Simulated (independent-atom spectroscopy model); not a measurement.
X-ray reflectivity of WO₃ / In₂O₃ / C / Si

Model calculation of the specular X-ray reflectivity by Parratt recursion with Névot-Croce roughness and Henke factors; no beam divergence or background; θ is the grazing angle of incidence, not 2θ. Photon energy 17479.3 eV; layers from the top.

```
layer  density (g/cm³)  thickness (nm)  roughness of its top (nm)
  WO₃              6.8            13.2                       0.14
In₂O₃             6.36            9.91                       0.28
    C             2.11            2.64                       0.16
   Si             2.33       substrate                       0.88
```

(θ (°), log₁₀ R): (0.070, -0.03), (0.090, -0.04), (0.110, -0.06), (0.130, -0.09), (0.150, -0.16), (0.170, -0.61), (0.190, -1.02), (0.210, -1.03), (0.230, -1.97), (0.250, -1.81), (0.270, -1.57), (0.290, -1.99), (0.310, -2.80), (0.330, -2.16), (0.350, -2.12), (0.370, -2.67), (0.390, -3.27), (0.410, -2.52), (0.430, -2.47), (0.450, -2.92), (0.470, -3.69), (0.490, -2.97), (0.510, -2.84), (0.530, -3.22), (0.550, -4.02), (0.570, -3.28), (0.590, -3.06), (0.610, -3.30), (0.630, -4.15), (0.650, -3.79), (0.670, -3.38), (0.690, -3.48), (0.710, -4.10), (0.730, -4.15), (0.750, -3.62), (0.770, -3.60), (0.790, -4.06), (0.810, -4.78), (0.830, -3.95), (0.850, -3.76)

The reflectivity stays below one half from 0.17° on. Away from its ends the grid shows 8 minima deeper than 0.02 in log₁₀ R, and log₁₀ R is -3.8 at 0.85°. Above the critical angle this step would barely resolve the fastest fringes.
